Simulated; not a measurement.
# ThSb (CuPt-type structure): a workflow

Level of theory: DFT, LDA, scalar-relativistic, no spin polarisation; plane waves to 420 eV with PAW datasets, 8×8×8 k-mesh, Gaussian smearing of 0.05 eV; PAW files: the program's generated set soft_2.

This is a trial structure: such lanthanide and actinide compounds mostly take the rock-salt structure.

The start:

```cif
data_structure
_symmetry_space_group_name_H-M 'P 1'
_symmetry_Int_Tables_number 1
_cell_length_a 4.3703
_cell_length_b 4.3703
_cell_length_c 4.3703
_cell_angle_alpha 59.772
_cell_angle_beta 59.772
_cell_angle_gamma 59.772
_cell_volume 58.72
loop_
_atom_site_label
_atom_site_type_symbol
_atom_site_fract_x
_atom_site_fract_y
_atom_site_fract_z
_atom_site_occupancy
Th1 Th 0.50000 0.50000 0.50000 1
Sb1 Sb 0.00000 0.00000 0.00000 1
```

The first steps of the search for zero pressure:

```tsv
run	level	k-mesh	kind	V (Å³/atom)	P (GPa)	gap on the mesh (eV)
1	LDA	6×6×6	shape and atoms relaxed, volume fixed	29.36	4.3	metal
```

(1) At which volume does LDA reach zero pressure?

Answer:

(1) About 30.7 Å³/atom, about 4 % over the start.

The steps that followed:

```tsv
run	level	k-mesh	kind	V (Å³/atom)	P (GPa)	E − E(final) (meV/atom)	gap on the mesh (eV)
2	LDA	6×6×6	shape and atoms relaxed, volume fixed	30.67	-0.1	–	metal
3	LDA	8×8×8	shape and atoms relaxed, volume fixed	30.67	-0.1	0.0	metal
```

The cell is relaxed to zero pressure at this level.

The final structure (symmetry read at 0.01 Å). The structure is trigonal, space group R-3m (No. 166). The conventional cell has a = 4.419 Å, b = 4.419 Å, c = 10.881 Å, α = 90.00°, β = 90.00°, γ = 120.00°. Around Th (site symmetry -3m) lie 6 Sb at 3.13 Å. Sb (site symmetry -3m) is surrounded by 6 Th at 3.13 Å. (Shells end 15 % past the nearest neighbour.)

```json
{"atom": "Th", "site": "3b", "symmetry": "-3m", "x": "0.6667", "y": "0.3333", "z": "0.8333"}
{"atom": "Sb", "site": "3a", "symmetry": "-3m", "x": "0.0000", "y": "0.0000", "z": "0.0000"}
```

At the final geometry the gap, band path included, is zero (metallic). The equation of state gives B0 = 91 GPa and B0′ = 4.4. Against the elements' standard states, run alike and uncorrected, the formation energy is -0.90 eV/atom. The runs in the table took roughly 0.6 core-minutes.

**Why it comes out so.**

With 27 valence electrons in the calculation's cell and no magnetic order, the bands, two electrons each, can't all be full or empty: band theory demands a metal. (Only strong correlation, outside this picture, could make a Mott insulator of it.) A formal count (Th⁴⁺, Sb³⁻) leaves 1 electron a formula unit beyond the anions' closed shells. It goes into the bands above the anion p states, which fits the metal found.

For elements this heavy, spin–orbit coupling would shift levels and gaps; it isn't included here. Spin polarisation wasn't tried.
